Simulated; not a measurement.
According to plane-wave PAW PBE, SbO$_{2}$ in the monoclinic phase (C2/c; Sb on 4e, Sb on 4d, O on 8f, O on 8f) relaxes to a = 12.231 Å, b = 4.924 Å, c = 5.533 Å, β = 103.2°. Sb on 4d has 6 nearest neighbours from 2.00 Å (octahedral); O on 8f has 3 nearest neighbours from 2.04 Å (trigonal planar); O on 8f has 2 nearest neighbours from 2.00 Å (bent). Against the elements it lies at -124 kJ/mol of atoms, with no fitted shifts.

The Kohn–Sham gap is 2.02 eV (indirect).

The workflow started from a Materials Project entry (that database holds measured and hypothetical structures alike); the Crystallography Open Database files this formula in space group No. 15, but the cells were not matched. Whether it is the stable phase at ambient conditions was not checked. Symmetry was held in the PBE relaxation; whether a distortion lowers the energy is not shown. The references are the lowest solids computed at this level, not always the standard phases (solids in place of the gases). Scalar-relativistic: spin–orbit coupling is off unless named, which matters more the heavier the elements.

Potentials: the earlier of the program's two PAW sets.
